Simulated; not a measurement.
A: CrCuO₂ (delafossite type, space group R-3m), a = b = 2.9638 Å, c = 16.9204 Å, α = β = 90.00°, γ = 120.00°
B: CoSn (CoSn type, space group P6/mmm), a = 5.218 Å, b = 5.218 Å, c = 4.172 Å, α = 90.00°, β = 90.00°, γ = 120.00°
C: YTe (space group P-6m2), a = 4.045 Å, b = 4.045 Å, c = 3.999 Å, α = 90.00°, β = 90.00°, γ = 120.00°
D: VO$_{2}$ (rutile), a = b = 4.5362 Å, c = 2.8023 Å, α = β = γ = 90.00°
E: Ru (hcp, Mg type), a = b = 2.692 Å, c = 4.246 Å, α = β = 90.00°, γ = 120.00°

Scan: energy against volume (even scaling of the relaxed cell, symmetry kept). All come from one method, each on a k mesh of its own. All were relaxed with their symmetry unable to fall. CoSn is run without spin polarisation. CrCuO2 is run spin-polarised and with no Hubbard U. Relaxed CrCuO2 ends ferromagnetic. Relaxed VO2 ends ferromagnetic. Ru is run without spin polarisation. Spin-orbit coupling is left out. This is a high-temperature form of VO2. This structure of YTe comes from the Materials Project and wasn't matched to a measured cell, so whether it has been observed is unchecked; the measured ambient cells at hand have space group No. 225. VO2 is run spin-polarised and with no Hubbard U. YTe is run without spin polarisation. Other magnetic orders were not checked, so this need not be the ground state. (This holds for the magnetic or f-shell members.)

**Question.** Put the candidates in order of bulk modulus at fixed cell shape (fitted), lowest first, for PBEsol (plane waves to 420 eV, PAW, scalar-relativistic).

**Answer.** C (67.3 GPa), B (146 GPa), A (190 GPa), D (246 GPa), E (346 GPa)

(Under strain, the slope of the energy per volume gives the stress and its curvature an elastic modulus.)
